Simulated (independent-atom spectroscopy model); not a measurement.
# Angle-resolved photoemission from 3.7 nm SiC on InP

Simulated: angle-resolved photoelectron peak ratio of a uniform film on a substrate, with effective attenuation lengths from TPP-2M inelastic mean free paths (nominal band gaps) corrected for elastic scattering by the single-scattering albedo, Dirac-Hartree-Slater cross sections, magic-angle geometry in the dipole approximation. Angles are from the surface normal. Film SiC (3.02 g/cm³) on InP (4.81 g/cm³), photon energy 5414.7 eV, peaks Si 1s (film) and In 2p3/2 (substrate).

Attenuation lengths: 6.03 nm for the film peak in the film, 3.15 nm for the substrate peak in the film and 2.98 nm in the substrate.

The ratio is R = R∞·[1 − exp(−d/(L_f cos θ))]/exp(−d/(L_s cos θ)), with L_f and L_s the first two lengths and R∞ = 0.7536 the ratio of the bulk signals, which holds the third.

| emission angle (°) | film/substrate ratio |
| --- | --- |
| 0 | 1.12 |
| 10 | 1.15 |
| 20 | 1.26 |
| 30 | 1.48 |
| 40 | 1.92 |
| 45 | 2.30 |
| 50 | 2.88 |
| 55 | 3.83 |
